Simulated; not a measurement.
Cs₂Se:
```
Cs2Se
1.0
    0.00000     4.14481     4.14481
    4.14481     0.00000     4.14481
    4.14481     4.14481     0.00000
Cs Se
2 1
Direct
  0.25000   0.25000   0.25000
  0.75000   0.75000   0.75000
  0.00000   0.00000   0.00000
```

Relaxed with PBEsol.

Question: Give charges and volumes of the independent atoms from Bader basins, PBEsol (plane waves, PAW).

Answer: 

```csv
atom,Bader charge (e),Bader volume (Å³)
Cs1,+0.70,41.0
Se3,-1.40,48.7
```

The Bader volumes of the three atoms add up to less than the cell's 142.4 Å³. Space group Fm-3m (anti-fluorite). The workflow started from a Materials Project entry (that database holds measured and hypothetical structures alike); the Crystallography Open Database copy checked does not list it. Its standing as an ambient phase is unchecked. The PBEsol relaxation kept the symmetry of its start; its stability against distortions is not shown here. Spin–orbit coupling is left out wherever it is not named.

Potentials: the later of the program's two PAW sets.
